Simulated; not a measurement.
AlB2:
Space group P6/mmm (No. 191); a = b = 2.995 Å, c = 3.261 Å, α = β = 90.00°, γ = 120.00°

| atom | site | symmetry | x | y | z |
|---|---|---|---|---|---|
| Al | 1a | 6/mmm | 0.0000 | 0.0000 | 0.0000 |
| B | 2d | -6m2 | 0.3333 | 0.6667 | 0.5000 |

Relaxed at zero pressure with r²SCAN in a plane-wave PAW code.

Problem. The volume is raised by 9 % and shape and atoms relax at that volume. What pressure results, and how do the axes share the change?

Solution. -13.3 GPa; a 2.1 %, b 2.1 %, c 4.5 %; the energy rises by 33 meV/atom.

Problem. Give the new structure.

Solution. 
Space group P6/mmm (No. 191); a = b = 3.0594 Å, c = 3.4066 Å, α = β = 90.00°, γ = 120.00°

| atom | site | symmetry | x | y | z |
|---|---|---|---|---|---|
| Al | 1a | 6/mmm | 0.0000 | 0.0000 | 0.0000 |
| B | 2d | -6m2 | 0.3333 | 0.6667 | 0.5000 |

The phase is kept; no other phase was compared at this pressure.

The cell was relaxed with r²SCAN under the symmetry of its start.

Potentials: the earlier of the program's two PAW sets. The files were generated under PBE; for other functionals the program regenerates the frozen cores, and for LDA and PBEsol the local potential too.
